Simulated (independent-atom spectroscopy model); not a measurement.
**X-ray reflectivity of Rh / Si**

Model calculation of the specular X-ray reflectivity by Parratt recursion with Névot-Croce roughness and Henke factors; no beam divergence or background; θ is the grazing angle of incidence, not 2θ. Photon energy 8047.8 eV; layers from the top.

```tsv
layer	density (g/cm³)	thickness (nm)	roughness of its top (nm)
Rh	11.86	1.97	0.23
Si	2.33	substrate	0.66
```

```csv
θ (°),log₁₀ R
0.1,-0.02
0.15,-0.03
0.2,-0.06
0.25,-0.38
0.3,-0.61
0.35,-0.78
0.4,-0.92
0.45,-1.04
0.5,-1.16
0.55,-1.27
0.6,-1.37
0.65,-1.47
0.7,-1.57
0.75,-1.66
0.8,-1.75
0.85,-1.85
0.9,-1.94
0.95,-2.03
1,-2.12
1.05,-2.22
1.1,-2.31
1.15,-2.40
1.2,-2.50
1.25,-2.59
1.3,-2.69
1.35,-2.79
1.4,-2.89
1.45,-2.99
1.5,-3.08
1.55,-3.18
1.6,-3.28
1.65,-3.38
1.7,-3.48
1.75,-3.57
1.8,-3.66
1.85,-3.75
1.9,-3.83
1.95,-3.91
2,-3.98
2.05,-4.04
```

The reflectivity stays below one half from 0.25° on. Away from its ends the grid shows no minima deeper than 0.02 in log₁₀ R, and log₁₀ R is -4.0 at 2.05°.
